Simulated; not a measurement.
The relaxed structure here is a generated cell of WC: the first start was made by a random draw of sites in a space group, and the end was not matched to a known phase here, so it may be hypothetical. Known forms of WC include space group No. 187.

One stationary structure of WC. Space group P6/mmm (No. 191). Calculation: PBE (plane waves to 420 eV, PAW, scalar-relativistic).

```cif
data_C3W3
_chemical_formula_sum 'C3 W3'
_space_group_name_H-M_alt 'P6/mmm'
_space_group_IT_number 191
_space_group_name_Hall '-P 6 2'
_cell_length_a 5.31487
_cell_length_b 5.31487
_cell_length_c 2.87748
_cell_angle_alpha 90.000
_cell_angle_beta 90.000
_cell_angle_gamma 120.000
loop_
_atom_site_label
_atom_site_type_symbol
_atom_site_symmetry_multiplicity
_atom_site_Wyckoff_symbol
_atom_site_fract_x
_atom_site_fract_y
_atom_site_fract_z
_atom_site_occupancy
C1 C 3 f 0.00000 0.50000 0.00000 1
W1 W 2 d 0.33333 0.66667 0.50000 1
W2 W 1 b 0.00000 0.00000 0.50000 1
```

For WC, the volume per atom is 11.73 Å³. The density is 13.86 g/cm³. The band gap is zero (metallic), the density of states at the Fermi level comes out as about 0.28 states/eV/atom (0.05 eV Fermi–Dirac broadening, 10×10×16 k-mesh) and the shortest distances comes out as C–W 2.10 Å; C–C 2.66 Å; W–W 2.88 Å. The k-mesh comes out as 10×10×16.

Band energies at high-symmetry points (eV from the Fermi level; labels of this space group; no spin-orbit coupling), from −5 eV up to 1.2 eV:

| point | energies |
|---|---|
| Γ | -4.48 -4.48 -3.38 -1.53 -1.53 -1.18 -1.18 -0.59 0.28 0.36 0.36 |
| M | -4.58 -4.38 -3.81 -2.86 -2.83 -1.52 -1.05 -0.64 0.71 0.95 |
| K | -4.93 -4.93 -4.56 -3.41 -3.41 -2.82 -1.02 -0.78 -0.78 1.05 |
| A | -4.10 -2.51 -2.51 -1.61 -1.61 -0.51 -0.51 |
| L | -3.39 -3.26 -2.18 -1.72 -0.99 0.35 0.38 0.54 1.13 |
| H | -3.09 -3.01 -2.04 -2.04 -1.08 -1.08 0.80 0.80 |

No spin polarisation in the result.

The run could not lose the symmetry of its start: the end is stationary, and may be a saddle point rather than a minimum.
